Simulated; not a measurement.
What does the program print for the nuclei with this input?

The cell is a computed structure from the Materials Project (it need not be an observed phase).

```yaml
crystal:
  lattice:
    - [5.402342, -4.91221, 0.0]
    - [5.402342, 4.91221, 0.0]
    - [-1.862051, 0.0, 5.188035]
  atoms:
    - { symbol: Mg, position: [0.276162, 0.723838, 0.75] }
    - { symbol: Mg, position: [0.723838, 0.276162, 0.25] }
    - { symbol: Si, position: [0.185303, 0.372883, 0.280042] }
    - { symbol: Si, position: [0.627117, 0.814697, 0.219958] }
    - { symbol: Si, position: [0.372883, 0.185303, 0.780042] }
    - { symbol: Si, position: [0.814697, 0.627117, 0.719958] }
    - { symbol: Sn, position: [0.138341, 0.861659, 0.25] }
    - { symbol: Sn, position: [0.861659, 0.138341, 0.75] }
    - { symbol: O, position: [0.297161, 0.290017, 0.044725] }
    - { symbol: O, position: [0.709983, 0.702839, 0.455275] }
    - { symbol: O, position: [0.702839, 0.709983, 0.955275] }
    - { symbol: O, position: [0.290017, 0.297161, 0.544725] }
    - { symbol: O, position: [0.210448, 0.601529, 0.380946] }
    - { symbol: O, position: [0.398471, 0.789552, 0.119054] }
    - { symbol: O, position: [0.789552, 0.398471, 0.619054] }
    - { symbol: O, position: [0.601529, 0.210448, 0.880946] }
    - { symbol: O, position: [0.314421, 0.96588, 0.673356] }
    - { symbol: O, position: [0.03412, 0.685579, 0.826644] }
    - { symbol: O, position: [0.96588, 0.314421, 0.173356] }
    - { symbol: O, position: [0.685579, 0.03412, 0.326644] }
kpoints:
  mp_grid: { grid: [3, 3, 4] }
scf:
  occupations: { method: fermi_dirac, width: 0.02 }
hamiltonian:
  xc: r2scan
  pseudopotentials: { kind: paw }
output:
  forces: true
  stress: true
  populations: true
  efg:
    quadrupole_moments_barn: { Mg: 0.1994, Sn: -0.132, O: -0.02558 }
    contact_densities: true
```

The quadrupole moment typed for Sn is that of the 23.9 keV Mössbauer state of ¹¹⁹Sn; the ground state has I = 1/2 and no quadrupole moment.

```sh
dft run input.yaml --threads 1 --pin off --max-ram 2560MiB --backend cpu --events-out ev --progress --plain --runs-dir out
```

Of the output, the block on the nuclei alone is shown; the set-up, the SCF iterations, energies, forces and stress are cut. One atom of each set with nearly equal values is shown.

```
--- PAW observables at the nuclei: V_zz in 10²¹ V/m², potentials from the cell's mean, atoms counted from 1 ---
  atom   1  Mg V_zz =    +3.507663   η = 0.6866   by run symmetry: allowed   C_q = +16.9121 MHz
            electrostatic potential = -1102.620690 V   contact ρ = 7782.025342 e/Å³
  atom   3  Si V_zz =    -2.736913   η = 0.4403   by run symmetry: allowed
            electrostatic potential = -1355.616811 V   contact ρ = 12779.977490 e/Å³
  atom   7  Sn V_zz =   -20.524281   η = 0.4466   by run symmetry: allowed   C_q = +65.5083 MHz
            electrostatic potential = -8168.931026 V   contact ρ = 1235677.833938 e/Å³
  atom   9  O  V_zz =   +10.630237   η = 0.0750   by run symmetry: allowed   C_q = -6.5750 MHz
            electrostatic potential = -620.620790 V   contact ρ = 2148.392218 e/Å³
  atom  13  O  V_zz =    +7.273425   η = 0.6438   by run symmetry: allowed   C_q = -4.4988 MHz
            electrostatic potential = -621.279896 V   contact ρ = 2150.044948 e/Å³
  atom  17  O  V_zz =    +6.091649   η = 0.3781   by run symmetry: allowed   C_q = -3.7678 MHz
            electrostatic potential = -621.630249 V   contact ρ = 2150.534273 e/Å³
```

Hardware: 1 thread of Arm Neoverse V2 (aarch64; 8 cores open to the job, memory cap 2.5 GiB, no GPU), a shared host with a load of 0.9 a core. Wall time 65 s, CPU time 65 s, peak memory 1.2 GiB.

At this cell the principal stresses reach 5 GPa in size with r2SCAN, which can matter for small gradients. The largest force is 0.5 eV/Å, so the atoms aren't at the calculated equilibrium and relaxing them would move these values. Without spin–orbit coupling (the program notes it for Sn) the gradients can shift by some per cent, and by up to a factor of two, as the program warns. With these PAW files V_zz is typically within 2 to 3 % of all-electron values, but misses above 10 % occur on Sn.
